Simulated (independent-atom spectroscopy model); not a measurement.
**Li₄Cr₂Ni₃Sb₃O₁₆: ion backscattering**

Material: Li₄Cr₂Ni₃Sb₃O₁₆, density 5.059 g/cm³ (from a DFT-relaxed cell). Simulated ion backscattering from a thin film (Rutherford cross sections with L'Ecuyer screening, mean atomic weights, no energy loss or resonances); ideal resolution, and atoms about as light as the ion give no peak.

Conditions: 2.3 MeV ⁴He ions, scattering angle 120°.

```csv
energy (keV),assignment,relative intensity,kinematic factor,cross section (b/sr)
309,Li,0.29,0.1344,0.00971
1066,O,12.3,0.4635,0.104
1825,Cr,14.8,0.7934,0.994
1874,Ni,30.2,0.8147,1.35
2084,Sb,100.0,0.9061,4.49
```
